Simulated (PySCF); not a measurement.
CF⁺ (cation, charge +1, singlet): properties at several levels of theory

| quantity | value | level | conditions |
|---|---|---|---|
| highest occupied level | -26.48 eV | HF/def2-TZVPD, PySCF | [1] |
| highest occupied level | -20.11 eV | PBE/def2-TZVPD, PySCF | [1] |
| highest occupied level | -20.59 eV | r2SCAN/def2-TZVPD, PySCF | [1] |
| mean static polarisability | 7.95 bohr³ | HF/def2-TZVPD, PySCF | [1] |
| mean static polarisability | 8.49 bohr³ | PBE/def2-TZVPD, PySCF | [1] |
| mean static polarisability | 8.32 bohr³ | r2SCAN/def2-TZVPD, PySCF | [1] |
| orbital gap | 19.06 eV | HF/def2-TZVPD, PySCF | [1] |
| orbital gap | 6.19 eV | PBE/def2-TZVPD, PySCF | [1] |
| orbital gap | 6.99 eV | r2SCAN/def2-TZVPD, PySCF | [1] |

[1] gas phase, geometry PBE0-D3(BJ)/def2-TZVPD.

Read each number with its level of theory.
